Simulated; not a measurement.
K2TiCl6, in the lowest of the structures calculated here: Fm-3m (No. 225), cF36; a = b = c = 9.8204 Å, α = β = γ = 90.00°; K 8c (0.250, 0.250, 0.250); Ti 4a (0.000, 0.000, 0.000); Cl 24e (0.000, 0.000, 0.239). Level of theory: r2SCAN (plane waves to 500 eV, PAW, scalar-relativistic). Element references, the lowest calculated here: K (C2/m, a very slightly distorted form of the ambient bcc structure), Ti (P6/mmm, not the ambient form), Cl (Cmce); gases are represented by their molecular solids.

Total energies (eV/atom, σ → 0; comparable only within this code, potentials and settings):

```
phase            E (eV/atom)
---------------  -----------
K2TiCl6 (Fm-3m)    -1345.466
K (C2/m)           -1542.479
Ti (P6/mmm)        -2504.386
Cl (Cmce)          -1083.625
```

**Question.** What is the formation energy of this Fm-3m form of K2TiCl6 from the elements?

**Answer.** E_f = -1345.466 − [2 × (-1542.479) + 1 × (-2504.386) + 6 × (-1083.625)] / 9 = -2.01 eV/atom (-18.1 eV per formula unit).

Static energies, no anion corrections, no zero-point energy. Values are rounded to 0.01 eV/atom. The compounds carry no spin polarisation.
